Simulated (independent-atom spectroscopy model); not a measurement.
**X-ray reflectivity of In / MgO / Be / Si**

Model calculation of the specular X-ray reflectivity by Parratt recursion with Névot-Croce roughness and Henke factors; no beam divergence or background; θ is the grazing angle of incidence, not 2θ. Photon energy 10000 eV; layers from the top.

```tsv
layer	density (g/cm³)	thickness (nm)	roughness of its top (nm)
In	6.73	46.5	0.44
MgO	3.3	29.5	0.28
Be	1.78	4.47	0.28
Si	2.33	substrate	0.54
```

```
θ (°)  log₁₀ R
 0.06    -0.01
 0.07    -0.02
 0.08    -0.02
 0.09    -0.02
  0.1    -0.02
 0.11    -0.03
 0.12    -0.03
 0.13    -0.03
 0.14    -0.04
 0.15    -0.04
 0.16    -0.04
 0.17    -0.05
 0.18    -0.05
 0.19    -0.06
  0.2    -0.06
 0.21    -0.07
 0.22    -0.08
 0.23    -0.09
 0.24    -0.10
 0.25    -0.12
 0.26    -0.15
 0.27    -0.20
 0.28    -0.32
 0.29    -0.54
  0.3    -0.62
 0.31    -0.78
 0.32    -1.12
 0.33    -0.95
 0.34    -0.99
 0.35    -1.30
 0.36    -1.40
 0.37    -1.43
 0.38    -1.46
 0.39    -1.33
  0.4    -1.41
 0.41    -1.89
 0.42    -2.01
 0.43    -1.58
 0.44    -1.56
 0.45    -1.82
 0.46    -2.01
 0.47    -2.00
 0.48    -2.19
 0.49    -2.24
  0.5    -1.91
 0.51    -1.80
 0.52    -2.03
 0.53    -2.67
 0.54    -2.56
 0.55    -2.19
 0.56    -2.19
 0.57    -2.32
 0.58    -2.33
 0.59    -2.34
  0.6    -2.62
 0.61    -3.09
 0.62    -2.60
 0.63    -2.29
 0.64    -2.30
 0.65    -2.57
```

The reflectivity stays below one half from 0.28° on. Away from its ends the grid shows 6 minima deeper than 0.02 in log₁₀ R, and log₁₀ R is -2.6 at 0.65°.
